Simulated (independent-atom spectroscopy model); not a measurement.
# MgCrP₂O₇: ion backscattering

Material: MgCrP₂O₇, density 3.3 g/cm³ (from a DFT-relaxed cell). Simulated ion backscattering from a thin film (Rutherford cross sections with L'Ecuyer screening, mean atomic weights, no energy loss or resonances); ideal resolution, and atoms about as light as the ion give no peak.

Conditions: 2.3 MeV ⁴He ions, scattering angle 160°.

```tsv
energy (keV)	assignment	relative intensity	kinematic factor	cross section (b/sr)
853	O	69.8	0.3708	0.0590
1207	Mg	24.0	0.5247	0.142
1389	P	76.6	0.6040	0.227
1705	Cr	100.0	0.7414	0.592
```
